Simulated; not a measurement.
# Cd2SeS: balancing the decomposition

All numbers below come from DFT PBE, scalar-relativistic, plane waves, PAW. Settings: cutoff 420 eV, Γ-centred meshes spaced at most about 0.3 Å⁻¹, and about 0.25 Å⁻¹ or finer for metals (2π included), Gaussian smearing. No spin polarisation.

The zero of energy is the elements' standard structures at the same level; no fitted shifts are applied.

These are static total energies at zero pressure. The reference forms of S and Se are held partly by dispersion forces, which this level lacks.

A trial structure of Cd2SeS (reached from: random cell; relaxed: space group R-3m (No. 166), a = 5.464 Å, c = 10.481 Å) has a formation energy of -0.049 eV/atom. At its composition the lowest mixture among the elements and 6 reference phases computed alike (others may be missing) consists of these:

| phase | source | ΔE_f (eV/atom) |
| --- | --- | --- |
| CdS (P6_3mc) | COD | -0.660 |
| CdSe (F-43m) | Materials Project | -0.633 |

Question: Write the balanced decomposition and find its energy per atom, per formula unit and per mole of formula units.

Answer: Balancing Cd, Se and S gives Cd2SeS → CdS + CdSe. The left side holds 4 atoms, and the products take 2/4 (CdS) and 2/4 (CdSe) of them. The mixture therefore lies at 2/4 × (-0.660) + 2/4 × (-0.633) = -0.647 eV/atom. The reaction energy is -0.647 − (-0.049) = -0.598 eV/atom. Times 4 atoms that is -2.392 eV per Cd2SeS, and times 96.485 it is -231 kJ per mole of Cd2SeS. Decomposition is downhill, so the trial structure is unstable against this mixture.
